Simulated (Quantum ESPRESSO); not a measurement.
Field gradients of MgCl$_{2}$ from a PBE PAW density (pw.x of a modified build of Quantum ESPRESSO, JTH datasets) with the all-electron reconstruction of Petrilli and co-workers. The input of pw.x:

```
&CONTROL
  calculation = 'scf'
  prefix = 'x'
  pseudo_dir = './pseudo'
  outdir = './out'
  tprnfor = .true.
/
&SYSTEM
  ibrav = 0
  nat = 3
  ntyp = 2
  ecutwfc = 50
  ecutrho = 200
  occupations = 'fixed'
  nbnd = 16
/
&ELECTRONS
  conv_thr = 1e-11
/
ATOMIC_SPECIES
Mg 24.305 Mg.GGA_PBE-JTH.UPF
Cl 35.450 Cl.GGA_PBE-JTH.UPF
CELL_PARAMETERS angstrom
    1.810984640899     1.045572469922     6.117267000000
   -1.810984640899     1.045572469922     6.117267000000
   -0.000000000000    -2.091144939843     6.117267000000
ATOMIC_POSITIONS crystal
Mg     0.000000000000     0.000000000000     0.000000000000
Cl     0.257703028800     0.257703028800     0.257703028800
Cl     0.742296971200     0.742296971200     0.742296971200
K_POINTS automatic
7 7 7 0 0 0
```
The cell was made here from a computed Materials Project entry: strained by +1 % along the unique axis and by -0.5 % across it, atoms relaxed (PBE without dispersion, pw.x of Quantum ESPRESSO, symmetry kept). The parent is MgCl2 in R-3m; whether this form has been observed was not checked. Stability against distortions was not tested.

Vzz is the sum of three terms, each taken along its main axis: the smooth valence density, the ions (nucleus and frozen core) with the augmentation charges of all other spheres, and the all-electron minus smooth density in the atom's own sphere. The split hangs on the datasets.  Cores are frozen. Against all-electron runs on small test molecules, this scheme's |Vzz| missed by −3 to −9 % on Cl. Mg had no test against all-electron runs.

```tsv
site	smooth valence density	ions and other spheres	own sphere	Vzz (a.u.)
Mg (atom 1)	0.117	-0.116	?	?
Cl (atoms 2, 3)	0.012	-0.022	?	?
```

Task: Complete the blanks.

Result: 
- Mg (atom 1), own sphere: 0.028
- Mg (atom 1), Vzz (a.u.): 0.029
- Cl (atoms 2, 3), own sphere: -0.173
- Cl (atoms 2, 3), Vzz (a.u.): -0.183
